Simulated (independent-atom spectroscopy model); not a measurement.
Model calculation of the specular X-ray reflectivity by Parratt recursion with Névot-Croce roughness and Henke factors; no beam divergence or background; θ is the grazing angle of incidence, not 2θ. Photon energy 8047.8 eV (λ = 1.5406 Å).

Question: A film of GaAs lies on SiO₂ (density 2.2 g/cm³, roughness 0.32 nm). What thickness, density and surface roughness give this curve?

| θ (°) | log₁₀ R |
| --- | --- |
| 0.07 | -0.01 |
| 0.09 | -0.01 |
| 0.11 | -0.01 |
| 0.13 | -0.01 |
| 0.15 | -0.01 |
| 0.17 | -0.02 |
| 0.19 | -0.02 |
| 0.21 | -0.03 |
| 0.23 | -0.03 |
| 0.25 | -0.04 |
| 0.27 | -0.05 |
| 0.29 | -0.09 |
| 0.31 | -0.47 |
| 0.33 | -0.57 |
| 0.35 | -1.13 |
| 0.37 | -0.91 |
| 0.39 | -1.72 |
| 0.41 | -1.22 |
| 0.43 | -1.42 |
| 0.45 | -2.09 |
| 0.47 | -1.53 |
| 0.49 | -1.68 |
| 0.51 | -2.42 |
| 0.53 | -1.91 |
| 0.55 | -1.83 |
| 0.57 | -2.40 |
| 0.59 | -2.43 |
| 0.61 | -2.04 |
| 0.63 | -2.25 |
| 0.65 | -2.95 |
| 0.67 | -2.44 |
| 0.69 | -2.27 |
| 0.71 | -2.67 |
| 0.73 | -3.11 |
| 0.75 | -2.54 |
| 0.77 | -2.52 |
| 0.79 | -3.06 |
| 0.81 | -3.16 |
| 0.83 | -2.69 |
| 0.85 | -2.76 |
| 0.87 | -3.38 |
| 0.89 | -3.23 |
| 0.91 | -2.84 |
| 0.93 | -2.98 |
| 0.95 | -3.64 |
| 0.97 | -3.33 |
| 0.99 | -2.99 |
| 1.01 | -3.17 |
| 1.03 | -3.85 |
| 1.05 | -3.44 |
| 1.07 | -3.14 |
| 1.09 | -3.35 |
| 1.11 | -4.03 |
| 1.13 | -3.56 |
| 1.15 | -3.29 |
| 1.17 | -3.51 |
| 1.19 | -4.19 |
| 1.21 | -3.69 |
| 1.23 | -3.42 |
| 1.25 | -3.65 |

Answer: The curve was made with thickness 53.6 nm, density 5.09 g/cm³ and roughness 0.32 nm. In a fit the fringe spacing fixes the thickness, the fringe contrast, and the critical angle where the film's is the higher one, the density, and the decay at high angle the roughness. Three successive clear minima on this grid, from 1.03° to 1.19°, give λ/(2Δsin θ) ≈ 55 nm without a refraction correction.
